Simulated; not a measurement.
# What DFT gives for Te₂C₂Se

```
CELL_PARAMETERS angstrom
1.84187 3.19021 0.00000
-1.84187 3.19021 0.00000
0.00000 -2.12681 8.77746
ATOMIC_POSITIONS crystal
C 0.39420 0.39420 0.18260
C 0.60580 0.60580 0.81740
Te 0.78540 0.78540 0.35620
Te 0.21460 0.21460 0.64380
Se 0.00000 0.00000 0.00000
```

Level: PBE, no spin polarisation; 420 eV; 10×10×10 Γ-centred mesh; fermi-dirac occupations (width 0.1 eV); the program, fixed geometry.

- Forces: The largest is on Te3 (and as large on other atoms): 1.37 eV/Å, components (0.00, 0.00, -1.37). It makes 54° with the line to a nearest neighbour, C1 at 2.62 Å.
- Stress: The pressure is -10.2 GPa (compression positive), so with the atoms held at these fractions the cell would first shrink; the forces are large, so a full relaxation may end otherwise. The principal stresses -11.4, -9.6, -9.6 GPa differ, so its shape would change too.
- Formation energy: 1.83 eV an atom against the elements' usual phases (free molecules for gases, crystals otherwise, with no correction for O₂ or N₂), so at this geometry it isn't bound against them. Relaxing would lower it.
- Contacts: C–Te at 2.62 Å: least valence density 0.34 e/Å³ and ELF 0.55 there. C–Se at 2.66 Å: least valence density 0.26 e/Å³ and ELF 0.40 there. Both are smooth PAW fields, read partly inside the augmentation spheres.
- Electronic structure: It is a metal, with about 3.9 states/eV a cell as the mean within 0.25 eV of the Fermi level, mostly Te p (43 %), Se p (31 %) and C p (16 %).

Origin: a known structure type with other elements, at an estimated volume, so it need not be a known compound. Caveats: many states at the Fermi level without spin polarisation, so a magnetic state may lie lower.

Time and hardware: the run behind this (5 atoms in its input) took 33 s of wall time on one thread (processor not recorded). The program was a development build.
